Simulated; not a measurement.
AlNi (CsCl type), relaxed and computed with several functionals (plane waves, PAW). Much of their spread follows the volume that each gives.

```tsv
functional	V (Å³/atom)	B₀ by P(V) fit (GPa)
PBEsol	11.73	173
LDA	11.36	186
PBE	12.11	?
r²SCAN	11.74	176
```

Q: Fit a straight line to ln B₀ against ln V and predict the withheld value.

A: Least squares on the 3 shown rows: ln B₀ = -1.95 × ln V + (9.964), with a scatter of 1 %. For PBE this gives 164. The run itself gave 159. The miss is larger than the scatter, but PBE's volume lies outside the fitted range and two of the three rows have nearly the same volume, so the slope is poorly fixed and the miss doesn't show that PBE departs from the trend.

All cells were relaxed under the symmetry of their starts (and spin orders); stability against distortions was not tested throughout. Rows with no word on spin ran without spin polarisation.

Potentials: the later of the program's two PAW sets.

The program is a plane-wave DFT code.
